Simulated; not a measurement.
The slice is one period of a {100} plane through atoms; its size isn't given.

Method: PBE (plane waves to 420 eV, PAW, scalar-relativistic). These are valence fields of a PAW run, semicore shells included where kept as valence: close to a nucleus they are smooth pseudo fields.

```
|9999886644333322222222222222333344668899|
|8888775544333322222222222222333344557788|
|6666554433332222222222222222223333445566|
|5544443333222222221111112222222233334444|
|4433333322222211111111111111222222333333|
|3333332222221111111111111111112222223333|
|3322222222111111000000000011111122222222|
|2222222222111100000000000000111122222222|
|2222222211111100000000000000111111222222|
|2222222211111100000000000000111111222222|
|2222222211111100000000000000111111222222|
|2222222222111100000000000000111122222222|
|3322222222111111000000000011111122222222|
|3333332222221111111111111111112222223333|
|4433333322222211111111111111222222333333|
|5544443333222222221111112222222233334444|
|6666554433332222222222222222223333445566|
|8888775544333322222222222222333344557788|
|9999886644333322222222222222333344668899|
|9999886655443333222222222233334455668899|
```
Scale: ten equal steps from -1.47 (start of '0') to 1.72 (end of '9'), in the order '0123456789'. Values: log₁₀ of the valence density in e/Å³. The map has 20 points along u (two characters each, u = 0 at the left) and 20 along v (v = 0 in the bottom row). The scale is logarithmic, as a density can span decades between atoms and voids.

```
|xxx134458999854431xx|
|xx02344578887544320x|
|01234334566654334321|
|23343333444443333433|
|44433322222222233344|
|44433221111111223344|
|65543210000000123455|
|88754210000000124578|
|99864210000000124689|
|99864210000000124689|
|99864210000000124689|
|88754210000000124578|
|65543210000000123455|
|44433221111111223344|
|44433322222222233344|
|23343333444443333433|
|01234334566654334321|
|xx02344578887544320x|
|xxx134458999854431xx|
|xxx024468999864420xx|
```
Scale: ten equal steps from 0.01 (start of '0') to 0.49 (end of '9'), in the order '0123456789'. Values: electron localisation function (ELF). The map has 20 points along u (one character each, u = 0 at the left) and 20 along v (v = 0 in the bottom row). Points within 0.4 Å of a nucleus are blanked (x), as the pseudised field means little there.

Task: Which relaxed crystal do these maps come from?
A) hypothetical PbTe (zinc blende)
B) GaN (zinc blende)
C) BAs (zinc blende)

Result: B, GaN (zinc blende). Atoms on the slice: Ga at (0.00, 0.00)

All were relaxed with their symmetry unable to fall. PbTe was placed on the zincblende prototype; in this space group it isn't among the measured cells at hand, so it is a hypothetical phase, unless it forms under other conditions; the measured ambient cells at hand have space group No. 225. Spin-orbit coupling is left out.
